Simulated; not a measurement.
AlBO$_{3}$:
Space group R-3c, hexagonal axes (No. 167); a = b = 4.475 Å, c = 13.737 Å, α = β = 90.00°, γ = 120.00°

| atom | site | symmetry | x | y | z |
|---|---|---|---|---|---|
| Al | 6b | -3. | 0.0000 | 0.0000 | 0.0000 |
| B | 6a | 32 | 0.0000 | 0.0000 | 0.2500 |
| O | 18e | .2 | 0.3087 | 0.3087 | 0.2500 |
(The calculation used a cell of 10 atoms; values per cell refer to that cell.)

Relaxed at zero pressure with the unnamed program at the PBEsol level (PAW).

Problem. The volume is raised by 6 % and shape and atoms relax at that volume. What pressure results, and how do the axes share the change?

Solution. -10.8 GPa; a 1.5 %, b 1.5 %, c 2.9 %; the energy rises by 17 meV/atom.

Problem. The gap sampled on the k-mesh is 5.80 eV before. And after?

Solution. 5.61 eV.

Problem. Give the new structure.

Solution. 
Space group R-3c, hexagonal axes (No. 167); a = 4.5418 Å, b = 4.5418 Å, c = 14.1387 Å, α = 90.00°, β = 90.00°, γ = 120.00°

```csv
atom,site,symmetry,x,y,z
Al,6b,-3.,0.0000,0.0000,0.0000
B,6a,32,0.0000,0.0000,0.2500
O,18e,.2,0.3064,0.3064,0.2500
```

The phase is kept; no other phase was compared at this pressure.

The workflow started from a Materials Project entry (that database holds measured and hypothetical structures alike); the Crystallography Open Database files this formula in space group No. 167, but the cells were not matched. Its standing as an ambient phase is unchecked. Symmetry was held in the PBEsol relaxation; phonons on a q-mesh show no instability.

Potentials: the later of the program's two PAW sets.
